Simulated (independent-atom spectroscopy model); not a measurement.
X-ray fluorescence of LiCuO₂

Material: LiCuO₂, density 4.607 g/cm³ (from a DFT-relaxed cell). Simulated primary fluorescence of a thick homogeneous sample (Sherman equation, xraylib cascade cross sections); no secondary enhancement or detector response. Only a fixed set of main lines is modelled (Kα, Kβ; from Sc Lℓ, Lη, Lα, Lβ1-4,6,15, Lγ1-3; from Gd Mα and Mβ, which are rough), and Siegbahn partners within 80 eV are merged at their weighted mean. Lines under 1 keV or 0.3 % are left out.

Input settings:

```yaml
task: "xrf"
elements: ["Li", "Cu", "O"]
counts: [1, 1, 2]
density: 4.607   # g/cm^3
photon_energy: 22.163   # keV
incidence_angle: 45   # deg
take_off_angle: 45   # deg
```

Conditions: 22.163 keV photons, incidence 45°, take-off 45° from the surface.

| energy (keV) | assignment | relative intensity | depth (μm) |
| --- | --- | --- | --- |
| 8.041 | Cu Kα1,2 | 100.0 | 30 |
| 8.905 | Cu Kβ1,3 | 16.1 | 36 |

The depth is the 1/e sampling depth of each line in this geometry.

No peak is listed for Li, O: its lines are not excited, lie outside the range or fall under the cut.
